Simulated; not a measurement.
Data:

Zr2C:
```
CELL_PARAMETERS angstrom
      3.60192     0.00000     0.00000
      0.00000     3.60192     0.00000
      0.00000     0.00000     6.90406
ATOMIC_POSITIONS crystal
  Zr 0.00000 0.00000 0.00000
  Zr 0.50000 0.50000 0.00000
  Zr 0.50000 0.00000 0.36982
  Zr 0.00000 0.50000 0.63018
  C  0.50000 0.00000 0.72923
  C  0.00000 0.50000 0.27077
```

This is the PBEsol-relaxed structure.

Problem. All from DFT-PBEsol with PAW potentials, unless another level is named. Predict the highest zone-centre frequency.

Solution. 412 cm^-1.

Problem. Give the bulk modulus (Birch–Murnaghan fit).

Solution. 169 GPa.

Space group P4/nmm. The cell is a constructed one: a structure type filled with these elements; neither database checked (COD, Materials Project) lists it. Whether it is the stable phase at ambient conditions was not checked. Symmetry was held in the PBEsol relaxation; of distortions, only those at the zone centre were tested. No spin polarisation was allowed. As this level gives no gap, phonon frequencies hold no LO–TO term and depend on the k-mesh and smearing (Fermi–Dirac, 0.1 eV here).

Potentials: the earlier of the program's two PAW sets. The files were generated under PBE; for other functionals the program regenerates the frozen cores, and for LDA and PBEsol the local potential too.
